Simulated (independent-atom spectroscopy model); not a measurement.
Calculated: specular X-ray reflectivity by Parratt recursion with Névot-Croce roughness and Henke factors; no beam divergence or background; θ is the grazing angle of incidence, not 2θ. Photon energy 8047.8 eV (λ = 1.5406 Å).

Question: A film of W lies on Si (density 2.33 g/cm³, roughness 0.44 nm). What thickness, density and surface roughness give this curve?

(θ (°), log₁₀ R): (0.070, -0.01), (0.090, -0.01), (0.110, -0.01), (0.130, -0.02), (0.150, -0.02), (0.170, -0.02), (0.190, -0.03), (0.210, -0.03), (0.230, -0.03), (0.250, -0.04), (0.270, -0.04), (0.290, -0.05), (0.310, -0.05), (0.330, -0.05), (0.350, -0.06), (0.370, -0.07), (0.390, -0.07), (0.410, -0.08), (0.430, -0.09), (0.450, -0.10), (0.470, -0.12), (0.490, -0.14), (0.510, -0.17), (0.530, -0.23), (0.550, -0.35), (0.570, -0.52), (0.590, -0.70), (0.610, -0.79), (0.630, -1.00), (0.650, -1.01), (0.670, -1.09), (0.690, -1.36), (0.710, -1.28), (0.730, -1.27), (0.750, -1.56), (0.770, -1.65), (0.790, -1.45), (0.810, -1.54), (0.830, -1.91), (0.850, -1.86), (0.870, -1.65), (0.890, -1.74), (0.910, -2.13), (0.930, -2.13), (0.950, -1.86), (0.970, -1.88), (0.990, -2.22), (1.010, -2.46), (1.030, -2.11), (1.050, -2.01), (1.070, -2.22), (1.090, -2.66), (1.110, -2.47), (1.130, -2.19), (1.150, -2.23), (1.170, -2.58), (1.190, -2.88), (1.210, -2.50), (1.230, -2.33), (1.250, -2.46)

Answer: The curve was made with thickness 42 nm, density 19.17 g/cm³ and roughness 0.27 nm. In a fit the fringe spacing fixes the thickness, the fringe contrast, and the critical angle where the film's is the higher one, the density, and the decay at high angle the roughness. Three successive clear minima on this grid, from 1.01° to 1.19°, give λ/(2Δsin θ) ≈ 49 nm without a refraction correction.
